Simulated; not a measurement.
KMgF₃:
```cif
data_F3KMg
_chemical_formula_sum 'K1 Mg1 F3'
_space_group_name_H-M_alt 'P 1'
_space_group_IT_number 1
_cell_length_a 3.99129
_cell_length_b 3.99129
_cell_length_c 3.99129
_cell_angle_alpha 90.000
_cell_angle_beta 90.000
_cell_angle_gamma 90.000
loop_
_space_group_symop_operation_xyz
  'x, y, z'
loop_
_atom_site_label
_atom_site_type_symbol
_atom_site_fract_x
_atom_site_fract_y
_atom_site_fract_z
_atom_site_occupancy
K1 K 0.50000 0.50000 0.50000 1
Mg1 Mg 0.00000 0.00000 0.00000 1
F1 F 0.50000 0.00000 0.00000 1
F2 F 0.00000 0.50000 0.00000 1
F3 F 0.00000 0.00000 0.50000 1
```

Relaxed with PBEsol.

Task: Decompose the optical modes at the zone centre into irreducible representations, and say which are infrared and Raman allowed.

Result: Point group m-3m: Γ_opt = 3T1u + T2u. Infrared: T1u. Raman: none.

Task: Assign frequencies (DFPT, PBEsol (plane waves, PAW); without the LO–TO term).

Result: T1u 142, T2u 181, T1u 281, T1u 462 cm⁻¹.

Space group Pm-3m (cubic perovskite). The PBEsol relaxation kept the symmetry of its start; of distortions, only those at the zone centre were tested.

Potentials: the later of the program's two PAW sets.
